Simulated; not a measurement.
GaAs:
```
GaAs
1.0
    4.04959     0.00000     0.00000
   -2.02479     3.50705     0.00000
    0.00000     0.00000     6.67232
Ga As
2 2
Direct
  0.33333   0.66667   0.99994
  0.66667   0.33333   0.49994
  0.33333   0.66667   0.37406
  0.66667   0.33333   0.87406
```

Relaxed with PBE.

Which orbitals make up the states near the band edges in plane-wave PAW PBE?

Top 1 eV of the valence band: As 4p 77 %, Ga 4p 21 %. Bottom 1 eV of the conduction band: Ga 4s 32 %, Ga 4p 24 %, As 4s 20 %, As 4p 20 %. Projections are on Löwdin-orthogonalised atomic valence shells; empty p or d shells of many metals are not among them.

Tabulate the density of states.

States/eV per cell of 4 atoms, in 0.25 eV bins, energy from the valence-band maximum.

```csv
E (eV),total,As 4p,Ga 4p,Ga 4s
-7.85,0.00,0.00,0.00,0.00
-7.60,0.00,0.00,0.00,0.00
-7.35,0.00,0.00,0.00,0.00
-7.10,0.00,0.00,0.00,0.00
-6.85,0.00,0.00,0.00,0.00
-6.60,2.85,1.20,0.12,1.46
-6.35,3.03,1.27,0.19,1.43
-6.10,1.88,0.79,0.14,0.81
-5.85,1.69,0.71,0.12,0.70
-5.60,1.37,0.58,0.10,0.54
-5.35,0.96,0.41,0.07,0.35
-5.10,0.78,0.33,0.06,0.27
-4.85,0.66,0.28,0.05,0.22
-4.60,0.45,0.20,0.03,0.15
-4.35,0.39,0.17,0.03,0.12
-4.10,0.64,0.31,0.15,0.11
-3.85,1.99,1.07,0.69,0.14
-3.60,1.63,0.89,0.54,0.12
-3.35,1.71,0.96,0.57,0.11
-3.10,2.15,1.25,0.73,0.10
-2.85,2.28,1.36,0.76,0.10
-2.60,2.74,1.68,0.89,0.10
-2.35,2.70,1.71,0.85,0.08
-2.10,3.51,2.27,1.09,0.08
-1.85,3.23,2.15,0.96,0.07
-1.60,4.17,2.85,1.19,0.06
-1.35,2.64,1.85,0.70,0.03
-1.10,1.88,1.36,0.47,0.02
-0.85,1.20,0.90,0.27,0.01
-0.60,0.84,0.66,0.17,0.00
-0.35,0.48,0.39,0.08,0.00
-0.10,0.14,0.12,0.02,0.00
0.15,0.00,0.00,0.00,0.00
0.40,0.00,0.00,0.00,0.00
0.65,0.01,0.00,0.00,0.00
0.90,0.03,0.01,0.01,0.01
1.15,0.34,0.07,0.10,0.09
1.40,1.10,0.24,0.34,0.29
1.65,2.03,0.49,0.61,0.53
1.90,2.86,0.74,0.84,0.74
2.15,2.74,0.76,0.78,0.69
2.40,2.54,0.77,0.69,0.62
2.65,2.04,0.65,0.62,0.42
2.90,1.07,0.37,0.29,0.24
3.15,1.16,0.37,0.37,0.21
3.40,1.74,0.41,0.85,0.17
3.65,4.00,0.92,2.00,0.31
3.90,2.96,0.74,1.43,0.23
4.15,2.65,0.64,1.39,0.18
4.40,3.05,0.73,1.62,0.16
4.65,2.43,0.59,1.29,0.13
4.90,2.78,0.65,1.40,0.14
```

Space group P6_3mc (wurtzite). The first step of the workflow began from a Materials Project structure, measured or hypothetical; the Crystallography Open Database copy checked does not list it. It is not the phase usual at ambient conditions (space group No. 216). The PBE relaxation kept the symmetry of its start; its stability against distortions is not shown here. Scalar-relativistic: spin–orbit coupling is off unless named, which matters more the heavier the elements.

Potentials: the later of the program's two PAW sets.
